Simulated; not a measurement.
LaBi (rock salt), conventional cell a = b = c = 6.6608 Å, α = β = γ = 90.00°. The calculation uses the primitive cell of 2 atoms, to which meshes and values per cell refer.

E(V) scan at fixed shape, V₀ the volume above. Symmetry pins the atoms to their sites.

These are PBE (plane waves to 420 eV, PAW, scalar-relativistic) values and carry that method's errors. k mesh 12×12×12 (Γ-centred), Fermi-Dirac smearing 0.05 eV. Energies are smeared free energies. LaBi is run without spin polarisation. LaBi was relaxed with its symmetry unable to fall. Spin-orbit coupling is left out, though Bi is heavy. ΔE is measured from the relaxed starting cell.

Question: Predict the ΔE (eV/atom) at V/V₀ = 0.900, 0.925, 0.975, 1.025, 1.100.

Answer: 
```csv
V/V₀,ΔE (eV/atom)
0.900,0.065
0.925,0.035
0.975,0.004
1.025,0.003
1.100,0.046
```

(Under strain, the slope of the energy per volume gives the stress and its curvature an elastic modulus.)
